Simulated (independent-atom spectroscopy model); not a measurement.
## X-ray reflectivity of ZnSe / Nb / Bi₂Se₃ / GaN

Model calculation of the specular X-ray reflectivity by Parratt recursion with Névot-Croce roughness and Henke factors; no beam divergence or background; θ is the grazing angle of incidence, not 2θ. Photon energy 6930.3 eV; layers from the top.

| layer | density (g/cm³) | thickness (nm) | roughness of its top (nm) |
| --- | --- | --- | --- |
| ZnSe | 4.9 | 35.9 | 0.75 |
| Nb | 8.25 | 6.6 | 0.61 |
| Bi₂Se₃ | 6.27 | 2.37 | 0.34 |
| GaN | 6.15 | substrate | 0.79 |

(θ (°), log₁₀ R): (0.080, -0.01), (0.110, -0.01), (0.140, -0.02), (0.170, -0.02), (0.200, -0.02), (0.230, -0.03), (0.260, -0.04), (0.290, -0.05), (0.320, -0.08), (0.350, -0.24), (0.380, -0.41), (0.410, -0.88), (0.440, -0.93), (0.470, -0.74), (0.500, -1.64), (0.530, -1.29), (0.560, -1.08), (0.590, -1.63), (0.620, -2.17), (0.650, -1.54), (0.680, -1.70), (0.710, -2.79), (0.740, -2.49), (0.770, -2.13), (0.800, -2.47), (0.830, -3.37), (0.860, -3.02), (0.890, -3.04), (0.920, -3.10), (0.950, -2.86), (0.980, -3.04), (1.010, -4.86), (1.040, -3.17), (1.070, -2.78), (1.100, -2.98), (1.130, -3.92), (1.160, -3.30), (1.190, -2.93), (1.220, -3.09), (1.250, -3.86), (1.280, -3.67), (1.310, -3.25), (1.340, -3.37), (1.370, -4.11), (1.400, -4.38), (1.430, -3.76), (1.460, -3.84), (1.490, -4.53), (1.520, -5.17), (1.550, -4.47)

The reflectivity stays below one half from 0.38° on. Away from its ends the grid shows 11 minima deeper than 0.02 in log₁₀ R, and log₁₀ R is -4.5 at 1.55°. Above the critical angle this step would barely resolve the fastest fringes.
